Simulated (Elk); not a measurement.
**Doping YbP through the nuclear charge of P**

Fractional nuclear charges stand for the mean of neighbouring elements (the virtual-crystal approximation); no such atom exists.

The cell is held:

```
cell (Å)
  0.0000 2.7757 2.7757
  2.7757 0.0000 2.7757
  2.7757 2.7757 0.0000
atom  nuclear charge  fractional position
  1  70.00  0.5000 0.5000 0.5000
  2  15.00  0.0000 0.0000 0.0000
```

The cell is entry 1539819 of the Crystallography Open Database, unrelaxed.

Level of theory: DFT with PBE, scalar-relativistic, in Elk 11.2.3 (with local patches); a Γ-centred 10×10×10 k mesh, Fermi–Dirac smearing of 0.054 eV, R·Kmax = 7.5, lmax = 8, sphere radii Yb 2.79, P 2.19 bohr, no spin polarisation. all-electron APW+lo with Dirac cores.

The open f shell is treated without a Hubbard term, so these are results of the method, and the state needn't be the lowest. Spin–orbit coupling is left out of the bands (the Dirac cores keep it), which matters for the heavy atoms. Elk's basis wasn't converged run by run.

Atom 2 changes charge, and the electrons follow. A fractional atom takes the basis of the next heavier element. The Yb 4d5/2 level counts as depth below the Fermi level (valence top where gapped). N(EF) comes from the interpolated density of states, gaps from the mesh and a band path.

```csv
charges,gap (eV),"N(EF), interpolated DOS (states/eV/atom)","sphere electrons − Z, atom 2",interstitial electrons,Yb 4d5/2 (eV)
14.85 (Si–P),0.00,3.89,?,3.213,171.86
15.00 (P),0.00,4.51,-1.626,3.196,171.84
15.10 (P–S),0.00,4.93,-1.602,3.182,171.82
15.49 (P–S),0.00,5.66,-1.501,3.105,171.70
host + 0.49 e on a uniform background,0.00,3.92,-1.521,3.408,171.75
```

Problem. Fill in "sphere electrons − Z, atom 2" for the row "14.85 (Si–P)".

Solution. -1.660.

Problem. One more run of the series gave gap (eV) = 0.00, N(EF), interpolated DOS (states/eV/atom) = 4.05, sphere electrons − Z, atom 2 = -1.649, interstitial electrons = 3.208, Yb 4d5/2 (eV) = 171.85. Which charges did it have?

Solution. 14.90 (Si–P). This is the case that was computed; others weren't tested.

Problem. Test the rigid-band picture on the row 15.10 (P–S).

Solution. It adds 0.10 electrons a cell. With a mean N(EF) of 9.44 states/eV a cell, rigid bands would move the Fermi level by +0.01 eV. The Yb 4d5/2 level deepens by -0.02 eV. The two needn't agree, since the added charge also shifts the potential at the watched atom.

Cost: 6 timed runs behind this (inputs of 2 atoms) took 44 to 45 s of wall time each (median 44 s), on one thread of Arm Neoverse N1. Launch command: `OMP_NUM_THREADS=1 elk`. The machines were shared with other jobs, which can slow a run.
